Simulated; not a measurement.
Li$_{3}$N (P6/mmm), relaxed and computed with several functionals (plane waves, PAW). Much of their spread follows the volume that each gives.

```json
[
 {"functional": "r²SCAN", "V (Å³/atom)": "10.88", "K_Hill (GPa)": "?"},
 {"functional": "LDA", "V (Å³/atom)": "10.29", "K_Hill (GPa)": "60.9"},
 {"functional": "PBEsol", "V (Å³/atom)": "10.83", "K_Hill (GPa)": "54.6"},
 {"functional": "PBE", "V (Å³/atom)": "11.05", "K_Hill (GPa)": "53.1"}
]
```

Question: Fit a straight line to ln K against ln V and predict the withheld value.

Answer: Least squares on the 3 shown rows: ln K = -1.96 × ln V + (8.676), with a scatter below 1 %. For r²SCAN this gives 54.5. The run itself gave 56.3, outside the scatter: the line misses something about this case.

Unstable at this level: Li3N, P6/mmm (Li on 1b, Li on 2c, N on 1a) with LDA; Li3N, P6/mmm (Li on 1b, Li on 2c, N on 1a) with PBEsol; Li3N, P6/mmm (Li on 1b, Li on 2c, N on 1a) with PBE. All cells were relaxed under the symmetry of their starts (and spin orders); stability against distortions was not tested throughout.

Potentials: the later of the program's two PAW sets.

The program is a plane-wave DFT code.
